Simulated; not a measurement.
## PaTl, relaxed from a CuAu-type start to space group Cmmm (read at 0.02 Å)

The computed numbers are results of PBE+U (U_eff = 3 eV on Pa 5f), scalar-relativistic (collinear spin) in a plane-wave PAW code at 420 eV, Γ-centred 8×8×6 mesh, 0.05 eV Gaussian smearing. The datasets are the program's generated set soft_2.

```
CELL_PARAMETERS angstrom
3.52070 -0.01308 0.00000
-0.01308 3.52070 0.00000
0.00000 0.00000 4.61643
ATOMIC_POSITIONS crystal
Pa 0.00000 0.00000 0.00000
Tl 0.50000 0.50000 0.50000
```

This is a trial structure made by placing the elements on a prototype's sites, so it needn't be the stable form.

Magnetic state: ferromagnetic, site spin moments Pa 1.15 μB.

The cell has space group Cmmm (read at 0.01 Å). In it the stress is -0.01, -0.01, 0.02, 0.00, 0.00, 0.02 GPa and the largest force component 0.000 eV/Å. Each change below starts from this cell, without further relaxation. Stress is in GPa, positive in compression, in the order xx, yy, zz, yz, xz, xy; energies are counted from the cell above and are free energies with the smearing's entropy, which match forces and stress in a metal.

Q: One atom was moved along a Cartesian axis, and these forces appeared. Which atom, and about how far?
```tsv
atom	Fx (eV/Å)	Fy	Fz
Pa1	-0.001	0.256	0.000
Tl2	0.001	-0.256	0.000
```

A: Atom 2 (Tl) is moved by 0.12 Å along y; the energy changes by 15.3 meV per cell. Moving the other atom the opposite way is the same thing.

Q: A single strain component, atoms carried along, gave the stress -2.92, -1.40, -1.46, 0.00, 0.00, 0.00. Which component, and about how large?

A: An engineering strain of 3 % in xx; the energy changes by 16.6 meV per cell.

Q: All atoms and the cell are disturbed at random:
```
CELL_PARAMETERS angstrom
3.48950 -0.01846 0.02134
-0.01835 3.51805 -0.02412
0.02786 -0.03152 4.60670
ATOMIC_POSITIONS crystal
Pa 0.99998 0.99749 0.00255
Tl 0.50002 0.50251 0.49745
```
Give the energy change, the stress and the forces.

A: 7.1 meV per cell; stress 1.12, 0.70, 0.87, 0.70, -0.64, 0.04 GPa. Spin moments: Pa 1.13 μB.
```
atom  Fx (eV/Å)      Fy      Fz
 Pa1      0.005   0.035  -0.131
 Tl2     -0.005  -0.035   0.131
```

Open d and f shells can converge to several self-consistent states; this is the one that the run reached. No spin–orbit coupling, a notable omission for heavy elements. Site moments are of spin, integrated over atomic spheres. A U this large suits insulating oxides and halides; in metallic or weakly ionic compounds it tends to overlocalise the f shell and to swell the cell, often by several per cent. Moments, order and f weight that it makes in a metal aren't predictions. The moments were started parallel, and the real magnetic order may be another.

Time and hardware: 4 timed runs behind this (inputs of 2 atoms) took 29 s to 1.7 min of wall time each, on 2 threads (processor not recorded). The program was a development build.
